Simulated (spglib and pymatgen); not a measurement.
# Na structure problem

A powder of Na is hexagonal.

Simulated powder pattern, Mo Kα, λ = 0.71073 Å (kinematic, ideal powder, no thermal factors, no anomalous dispersion; the 18 strongest lines at most, above 1 %, up to 2θ = 45°):

| 2θ (°) | I/Imax (%) |
|---|---|
| 12.73 | 7.5 |
| 13.02 | 38 |
| 13.14 | 41 |
| 14.31 | 100 |
| 16.07 | 25 |
| 18.25 | 5.8 |
| 20.73 | 12 |
| 22.15 | 26 |
| 23.43 | 24 |
| 25.77 | 31 |
| 25.84 | 5.8 |
| 26.28 | 5.5 |
| 26.47 | 16 |
| 32.46 | 7.4 |
| 34.58 | 10 |
| 34.77 | 11 |
| 35.44 | 5.2 |
| 39.65 | 6.4 |

### Question
Index the lines and give the lattice centring and cell parameters.

### Answer
Centring P, a = b = 3.7004 Å, c = 12.5373 Å, α = β = 90.00°, γ = 120.00°. Lines: 12.73° (1 0 -1 0), 13.02° (0004), 13.14° (1 0 -1 1), 14.31° (1 0 -1 2), 16.07° (1 0 -1 3), 18.25° (1 0 -1 4), 20.73° (1 0 -1 5), 22.15° (1 1 -2 0), 23.43° (1 0 -1 6), 25.77° (1 1 -2 4), 25.84° (2 0 -2 1), 26.28° (1 0 -1 7), 26.47° (2 0 -2 2), 32.46° (2 0 -2 6), 34.58° (1 1 -2 8), 34.77° (2 1 -3 2), 35.44° (1 0 -1 10), 39.65° (2 1 -3 6). The structure behind the pattern has space group P6₃/mmc (No. 194); the lines alone need not fix it.

The structure is the DFT-relaxed one (GGA, GGA+U or r2SCAN) of Materials Project entry mp-982370. By spglib and pymatgen, symprec 0.01 Å.
